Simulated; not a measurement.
Given:

SiO2:
Space group Fd-3m, origin choice 1 (No. 227); a = 7.378 Å, b = 7.378 Å, c = 7.378 Å, α = 90.00°, β = 90.00°, γ = 90.00°

```
atom  site  symmetry       x       y       z
----  ----  --------  ------  ------  ------
Si      8a      -43m  0.0000  0.0000  0.0000
O      16c      .-3m  0.1250  0.1250  0.1250
```
(The calculation used a cell of 6 atoms; values per cell refer to that cell.)

This is the LDA-relaxed structure.

**Question.** All from LDA (plane waves, PAW), unless another level is named. Estimate the highest zone-centre frequency (without LO–TO term).

**Answer.** 1206 cm⁻¹.

**Question.** What about the Young's modulus?

**Answer.** 146 GPa.

This is a known high-temperature phase of the composition, computed here at zero pressure and temperature. The cell was relaxed with LDA under the symmetry of its start. At this level the phase is dynamically unstable (imaginary phonons).

Potentials: the later of the program's two PAW sets.
